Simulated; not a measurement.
ZnTe:
```
ZnTe
1.0
    4.36993     0.00000     0.00000
   -2.18497     3.78447     0.00000
    0.00000     0.00000    10.70138
Zn Te
3 3
Direct
  0.66662   0.66659   0.69333
  0.33341   0.00003   0.02666
  0.99997   0.33338   0.36000
  0.66656   0.66673   0.44333
  0.33327   0.99983   0.77666
  0.00017   0.33344   0.11000
```

Relaxed with PBE. Special points in fractions of this cell's reciprocal vectors: Γ (0.000, 0.000, 0.000); M (0.500, 0.000, 0.000); K (0.333, 0.333, 0.000); A (0.000, 0.000, 0.500); L (0.500, 0.000, 0.500); H (0.333, 0.333, 0.500); H2 (0.333, 0.333, -0.500).

List the band energies nearest the valence-band maximum at these points for the unnamed program at the PBE level (PAW).

In eV from the valence-band maximum; about four levels below and three above (degenerate sets whole), none deeper than 8.9 eV; points with the same levels are listed once.

| k | below | above |
|---|---|---|
| Γ | -0.67 -0.67 -0.67 -0.66 0.00 0.00 0.00 | 1.07 1.90 1.90 |
| M | -1.87 -1.87 -1.20 -1.20 | 2.30 2.50 2.77 2.77 |
| K | -2.95 -2.95 -2.95 -1.45 -1.45 -1.45 | 2.90 2.91 2.91 |
| A | -0.26 -0.25 -0.25 -0.25 | 1.73 2.06 2.06 |
| L | -1.79 -1.79 -0.84 -0.84 | 1.74 2.62 2.62 |
| H | -2.70 -2.70 -2.70 -1.78 -1.78 -1.78 | 3.75 3.75 3.75 |

Space group F-43m (zinc blende). The PBE relaxation kept the symmetry of its start. Point labels and valley counts follow the cell and symmetry of the run, lower than the named group. Scalar-relativistic: spin–orbit coupling is off unless named, which matters more the heavier the elements.

Potentials: the later of the program's two PAW sets.
